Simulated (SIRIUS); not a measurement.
Worked estimates from a calculation on SiC (P6_3mc, 4 atoms in the cell; from Materials Project mp-7140)

```
CELL_PARAMETERS angstrom
      3.07351     0.00000     0.00000
     -1.53676     2.66174     0.00000
      0.00000     0.00000     5.04525
ATOMIC_POSITIONS crystal
  Si 0.33333 0.66667 0.49960
  Si 0.66667 0.33333 0.99960
  C  0.33333 0.66667 0.87540
  C  0.66667 0.33333 0.37540
```

Computed with PBE, PseudoDojo 0.5 standard norm-conserving PBE (tails mended) pseudopotentials (plane waves; SIRIUS).

Main settings: parameters.ngridk = 10 10 6; parameters.xc_functionals = [XC_GGA_X_PBE, XC_GGA_C_PBE]; parameters.gk_cutoff = 9.055 1/bohr; parameters.pw_cutoff = 18.111 1/bohr; parameters.smearing = gaussian; parameters.smearing_width = 0.0001 Ha; potentials = PseudoDojo 0.5 standard norm-conserving PBE (tails mended) pseudopotentials; parameters.electronic_structure_method = pseudopotential.

The structure comes from a collection of computed structures, made at another level of theory; the collection holds predicted forms beside known ones.

The cell holds 278.5 bohr³ and the plane-wave cutoff is 82.0 Ry.

**Question.** How many plane waves does a k-point need, and how does the count grow with the cutoff?

**Answer.** In Rydberg units |k + G|² ≤ E, a sphere of radius √82.0 = 9.055 bohr⁻¹. Each G takes (2π)³/V of reciprocal space, so N = V E^(3/2)/(6π²) = 278.5 × 742.5/59.218 = 3492. The program's largest count at a k-point is 3532; single k-points scatter about the estimate. The count grows as E^(3/2): 20 % more cutoff means 31 % more plane waves.

The cell was also run at V = 40.862 Å³ (F = -558.89162 eV, P = 6.22 GPa) and V = 41.687 Å³ (F = -558.91209 eV, P = 1.66 GPa), scaled uniformly; the base has V = 41.275 Å³, P = 3.88 GPa and F₀ = -558.90480 eV.

**Question.** Check the pressure against the energies, and estimate the bulk modulus and the volume of zero pressure.

**Answer.** P = −dF/dV ≈ −(-0.02047 eV)/(0.825 Å³) = 0.02481 eV/Å³; times 160.218 GPa per eV/Å³ this is 3.98 GPa, against 3.88 GPa from the stress tensor. B = −V dP/dV ≈ −41.275 × (-4.56 GPa)/(0.825 Å³) = 228 GPa at this volume. The curvature of the energies, B = V (F₊ + F₋ − 2F₀)/(ΔV/2)², gives 229 GPa. To first order the pressure vanishes at V0 ≈ V(1 + P/B) = 41.98 Å³, so all lengths change by about 0.56 %. Shape and fractional positions were held, which usually makes B too large where they are free.

A band-structure run on this density gave a gap of 2.28 eV along the path. From the bottom of the conduction band at K toward Γ, the level moves away from the edge by 0.0362 eV at Δk = 0.0649 Å⁻¹ and by 0.1414 eV at Δk = 0.1298 Å⁻¹. From the top of the valence band at Γ toward M, the level moves away from the edge by 0.0068 eV at Δk = 0.0656 Å⁻¹ and by 0.0282 eV at Δk = 0.1311 Å⁻¹.

**Question.** Estimate the effective masses, and the wavelength of a photon at the gap.

**Answer.** For a parabola ΔE = ħ²Δk²/(2m*), with ħ²/(2mₑ) = 3.810 eV Å², so m*/mₑ = 3.810 Δk²/ΔE. At the bottom of the conduction band: 3.810 × 0.0649²/0.0362 = 0.44 from the nearer point and 0.45 from the farther. At the top of the valence band: 3.810 × 0.0656²/0.0068 = 2.41 from the nearer point and 2.32 from the farther. Where the two differ the band is not parabolic over this range, and the mass at the edge lies beyond the nearer value. These are masses along one direction, for the outermost band, at this level of theory and without spin-orbit coupling. The gap corresponds to λ = 1239.8 nm eV/2.28 eV = 544 nm (the gap is indirect, so absorption there needs a phonon); semi-local functionals usually give gaps below the measured ones.

“Tails mended”: in these copies of the files the far tail of each local potential was reset to the Coulomb form.
